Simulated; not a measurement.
**Question.** ZnAu (CsCl type, Pm-3m) is relaxed with the unnamed program at the r²SCAN level (PAW). What lattice parameters of the conventional cell result?

**Answer.** a = 3.149 Å.

The r²SCAN relaxation kept the symmetry of its start. Scalar-relativistic: spin–orbit coupling is off unless named, which matters more the heavier the elements.

Potentials: the later of the program's two PAW sets.
